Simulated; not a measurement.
This cell of InI (space group Cmcm) is off equilibrium:

```
CELL_PARAMETERS angstrom
      2.43565    -6.52063     0.00000
      2.43565     6.52063     0.00000
      0.00000     0.00000     4.93259
ATOMIC_POSITIONS crystal
  In 0.39417 0.60583 0.75000
  In 0.60583 0.39417 0.25000
  I  0.14370 0.85630 0.67053
  I  0.85630 0.14370 0.25000
```

All values below come from PBE (plane waves to 420 eV, PAW, scalar-relativistic). k mesh 6×6×6 (Γ-centred), Fermi-Dirac smearing 0.05 eV. The energy includes the smearing's −TS. Compression counts positive. InI was relaxed with its symmetry unable to fall. Spin-orbit coupling is left out, though I is heavy.

Problem. Predict the force on every atom, in eV/Å.

Solution. 
```csv
atom,Fx,Fy,Fz
In1,0.000,-0.024,0.029
In2,0.000,0.044,-0.217
I3,0.000,-0.007,0.350
I4,0.000,-0.012,-0.163
```

Problem. Give the stress tensor in GPa and the pressure.

Solution. 
```
   0.51     0.00     0.00
   0.00     0.22     0.09
   0.00     0.09     0.37
```
The pressure, a third of the trace, is 0.37 GPa.

Problem. In it atom 3 sits (0.000, 0.000, -0.392) Å away from its relaxed site. What is its energy relative to the relaxed cell?

Solution. 62 meV/cell.

(A displaced cell: forces are minus the slopes of the energy, force constants its curvatures, and phonons follow from these.)
